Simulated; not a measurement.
W2NS2:
```
CELL_PARAMETERS angstrom
      3.01732     0.00000     0.00000
     -1.50866     2.61308     0.00000
      0.00000     0.00000    38.00000
ATOMIC_POSITIONS crystal
  S  0.33333 0.66667 0.42050
  W  0.66667 0.33333 0.46331
  N  0.00000 0.00000 0.50000
  W  0.33333 0.66667 0.53669
  S  0.66667 0.33333 0.57950
```
Free-standing layer in the xy plane with vacuum along z and no interaction between images.

Relaxed with r²SCAN+D4. Special points in fractions of this cell's reciprocal vectors: Γ (0.000, 0.000, 0.000); M (0.500, 0.000, 0.000); K (0.333, 0.333, 0.000).

Q: List the band energies nearest the Fermi level at these points for r²SCAN+D4 (plane waves, PAW).

A: In eV from the Fermi level; about four levels below and three above (degenerate sets whole), none deeper than 8.9 eV; points with the same levels are listed once.

| k | below | above |
|---|---|---|
| Γ | -0.86 -0.86 -0.79 -0.79 -0.37 | 0.12 0.12 2.91 2.91 |
| M | -3.23 -3.17 -2.18 -1.75 | 2.53 2.57 2.80 |
| K | -5.30 -5.30 -4.44 -4.44 -0.05 | 0.36 0.36 1.19 |

Space group P-3m1 (M2XT2 MXene (fcc sites)-type). The layer was typed in or built on a layer type; whether it exists free-standing was not checked. The cell was relaxed with r²SCAN+D4 under the symmetry of its start; whether a distortion lowers the energy is not shown. The workflow began spin-polarised and lost its moments. Scalar-relativistic: spin–orbit coupling is off unless named, which matters more the heavier the elements.

Potentials: the later of the program's two PAW sets.
